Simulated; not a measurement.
BeS (zinc blende) was relaxed and computed twice (plane waves, PAW), once with HSE06 and once with LDA.

|  | run 1 | run 2 |
|---|---|---|
| cell | a = b = c = 4.8525 Å, α = β = γ = 90.00° | a = 4.796 Å, b = 4.796 Å, c = 4.796 Å, α = 90.00°, β = 90.00°, γ = 90.00° |
| gap (eV) | 4.06 | 2.83 |
| B₀ by P(V) fit (GPa) | 99.0 | 102 |

**Question.** Which run used which functional?

**Answer.** Run 1 is HSE06, run 2 is LDA.

All cells were relaxed under the symmetry of their starts (and spin orders); stability against distortions was not tested throughout.

Potentials: the earlier of the program's two PAW sets. The files were generated under PBE; for other functionals the program regenerates the frozen cores, and for LDA and PBEsol the local potential too.

The program is a plane-wave DFT code.
